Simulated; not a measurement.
CuC6 in space group Amm2 (No. 38; Pearson symbol oS14) at seven volumes, PBEsol (plane waves, PAW), shape and atoms relaxed at each. At the largest volume the cell relaxed to the higher symmetry P-62m (No. 189). One row is withheld.

```
V (Å³/atom)  P (GPa)
-----------  -------
8.353           8.54
8.628           4.88
8.904           2.13
9.179           0.00
9.455              ?
9.730          -2.73
10.005         -3.51
```

Task: Fit the shown pressures and predict the withheld one.

Result: Third-order Birch–Murnaghan: P = (3/2)B₀(x^(7/2) − x^(5/2))[1 + (3/4)(B′ − 4)(x − 1)] with x = (V₀/V)^(2/3). Least squares on the six rows gives V₀ = 9.179 Å³/atom, B₀ = 60.72 GPa, B′ = 8.81. At V = 9.455, x = 0.9804 and P = -1.58 GPa. The run itself gave -1.78 GPa.

The start of the workflow was typed in or built on a structure type; neither database checked (COD, Materials Project) lists it. Its standing as an ambient phase is unchecked. Symmetry was held in the PBEsol relaxation. At this level the phase is dynamically unstable (imaginary phonons). The run is not spin-polarised. Its formation energy is positive at this level.

Potentials: the earlier of the program's two PAW sets. The files were generated under PBE; for other functionals the program regenerates the frozen cores, and for LDA and PBEsol the local potential too.
